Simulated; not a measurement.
Ga2O3:
```yaml
crystal:
  lattice:
    - [3.03105, 0.00000, 0.00000]
    - [-1.51553, 2.62497, 0.00000]
    - [0.00000, 0.00000, 35.00000]
  atoms:
    - { symbol: O, position: [0.66667, 0.33333, 0.43639] }
    - { symbol: Ga, position: [0.00000, 0.00000, 0.45571] }
    - { symbol: O, position: [0.00000, 0.00000, 0.50646] }
    - { symbol: Ga, position: [0.33333, 0.66667, 0.54348] }
    - { symbol: O, position: [0.66667, 0.33333, 0.56361] }
```
The layer is periodic in x and y and isolated along z.

Relaxed with r²SCAN+D4.

Problem. All from DFT-r²SCAN+D4 with PAW potentials, unless another level is named. Give the band gap.

Solution. 2.07 eV (indirect).

Problem. What about the hole effective mass, in the valley at K?

Solution. 8.3 mₑ.

Problem. Give the HSE06 gap on the r²SCAN+D4 cell.

Solution. 3.10 eV.

Problem. What about the ionisation potential (Kohn–Sham)?

Solution. 8.93 from the upper, 6.10 eV from the lower vacuum level.

Space group P3m1 (polar In2Se3 (zinc-blende-like)-type). The layer was typed in or built on a layer type; whether it exists free-standing was not checked. Symmetry was held in the r²SCAN+D4 relaxation; whether a distortion lowers the energy is not shown. Spin–orbit coupling is left out wherever it is not named.

Potentials: the later of the program's two PAW sets.
